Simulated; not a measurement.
The computed numbers are results of PBE, scalar-relativistic (no spin polarisation) in a plane-wave PAW code at 600 eV, 10×10×10 k-mesh, Gaussian smearing of 0.05 eV; PAW files: the program's generated set soft_2.

A crystal of composition XCl, relaxed at this level of theory, gives this pattern between 10° and 80°.

Cu Kα1 powder pattern (kinematic, no thermal factors).
2θ (°) (relative intensity): 16.54 (22), 24.93 (27), 24.98 (100), 26.79 (30), 28.07 (99), 31.27 (74), 33.45 (14), 37.24 (15), 39.47 (28), 42.84 (43), 43.70 (15), 44.21 (11), 46.22 (10), 46.71 (16), 50.20 (28), 50.23 (16), 51.14 (7), 51.25 (6), 51.92 (18), 52.00 (18), 53.98 (17), 54.64 (2), 55.41 (20), 58.04 (4), 59.65 (9), 60.27 (3), 60.47 (3), 63.18 (3), 63.25 (4), 65.23 (6), 68.10 (14), 68.86 (17), 68.95 (5), 69.51 (8), 69.58 (15), 71.26 (15), 71.82 (1), 72.38 (9), 74.77 (4), 76.20 (9), 76.75 (2), 76.93 (9), 78.47 (8), 78.91 (5), 79.08 (3), 79.37 (2), 79.44 (4)

Problem. Which lattice and cell does the pattern come from?

Solution. Trigonal, space group R-3m (No. 166), a = 4.219 Å, b = 4.219 Å, c = 32.125 Å, α = 90.00°, β = 90.00°, γ = 120.00°. The line positions fix the lattice at most, not the space group, and lines under 1 % of the strongest aren't listed; this is the group of the computed cell.

A compound XCl has these computed properties.

| Quantity | Value |
| --- | --- |
| Band gap | zero (metallic) |
| Density of states at the Fermi level | about 0.7 states/(eV·atom) |
| f electrons (orthogonalised atomic orbitals) | X 0.33 |
| Formation energy from the elements (0 K, uncorrected) | -1.46 eV/atom |

Sites: X on 6c, Cl on 6c.

Problem. Which element is X?
A. Th
B. Ac
C. Ra
D. Pa

Solution. B. X is Ac, so the compound is AcCl.

The start was a prototype's sites filled with these elements, not a measured cell.

No spin–orbit coupling, a notable omission for heavy elements. The structure is built of weakly bound layers, and this functional has no dispersion term, so their spacing and all that hangs on it (volume, the soft elastic constants, low modes, dielectric constants) are poorly given.

Timing: the PBE single point behind this (4 atoms in its input) took 3.3 min (wall time) on 2 threads (processor not recorded). The program was a development build.
